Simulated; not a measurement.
**Fields on a plane of TiS2 (CdI2 type)**

```
CELL_PARAMETERS angstrom
      3.41038     0.00000     0.00000
     -1.70519     2.95348     0.00000
      0.00000     0.00000     5.74177
ATOMIC_POSITIONS crystal
  Ti 0.00000 0.00000 0.00000
  S  0.33333 0.66667 0.24494
  S  0.66667 0.33333 0.75506
```

The slice is a (-1 1 0 2) plane (indices of the conventional cell) through the point (0.000, 0.000, 0.000) (fractional), spanned by u = [110] and v = [1 -1 1] in vectors of this cell: u (3.41 Å) and v (8.24 Å, at 90° to u). It covers one period; positions are fractions (u, v).

Atoms on it: Ti at (0.00, 0.00). Other atoms lie within 1 Å of the plane.

All values below come from r2SCAN+rVV10 (plane waves to 500 eV, PAW, scalar-relativistic). k mesh 16×16×8. Inside the PAW spheres the values are not all-electron values, and peaks at nuclei hang on which shells count as valence. The PAW data are the program's earlier set. TiS2 is run without spin polarisation. TiS2 was relaxed with its symmetry unable to fall.

```
|xxxxxxxx0033553300xxxxxx|
|xxxxxx00114466441100xxxx|
|xxxx000044666666440000xx|
|000011446677777766441100|
|xx0011556677887766551100|
|xxxxxx22667788776622xxxx|
|xxxxxxxx5577887755xxxxxx|
|xxxxxxxx4477887744xxxxxx|
|xxxxxxxx5588888855xxxxxx|
|xxxxxx22778899887722xxxx|
|xxxx226688999999886622xx|
|556677889999999999887766|
|888899999999999999999988|
|999999999999999999999999|
|888899999999999999999988|
|556677889999999999887766|
|xxxx226688999999886622xx|
|xxxxxx22778899887722xxxx|
|xxxxxxxx5588888855xxxxxx|
|xxxxxxxx4477887744xxxxxx|
|xxxxxxxx5577887755xxxxxx|
|xxxxxx22667788776622xxxx|
|xx0011556677887766551100|
|000011446677777766441100|
|xxxx000044666666440000xx|
|xxxxxx00114466441100xxxx|
|xxxxxxxx0033553300xxxxxx|
|xxxxxxxx0033553300xxxxxx|
```
Scale: ten equal steps from 1.00 (start of '0') to 9.40 (end of '9'), in the order '0123456789'. Values: electrostatic potential energy of an electron, from the cell's mean, in eV. The map has 12 points along u (two characters each, u = 0 at the left) and 28 along v (v = 0 in the bottom row). Points within 1 Å of a nucleus are blanked (x), as the pseudised field means little there. Values under 1 eV are set to 1. The zero, the cell's mean, hangs on the PAW cores.

```
|006699441100000011449966|
|226677331100000011337766|
|112222110000000000112222|
|001111000000000000001111|
|000000000000000000000000|
|000000000000000000000000|
|000000000000000000000000|
|111100000000000000000011|
|222211000000000000001122|
|332211000000000000001122|
|111100000000000000000011|
|000000000000000000000000|
|000000000000000000000000|
|000000000000000000000000|
|000000000000000000000000|
|000000000000000000000000|
|111100000000000000000011|
|332211000000000000001122|
|222211000000000000001122|
|111100000000000000000011|
|000000000000000000000000|
|000000000000000000000000|
|000000000000000000000000|
|001111000000000000001111|
|112222110000000000112222|
|226677331100000011337766|
|006699441100000011449966|
|002277441100000011447722|
```
Scale: ten equal steps from 0.001 (start of '0') to 0.267 (end of '9'), in the order '0123456789'. Values: density of the lowest conduction band (whole band as if filled, smooth part) in e/Å³. The map has 12 points along u (two characters each, u = 0 at the left) and 28 along v (v = 0 in the bottom row).
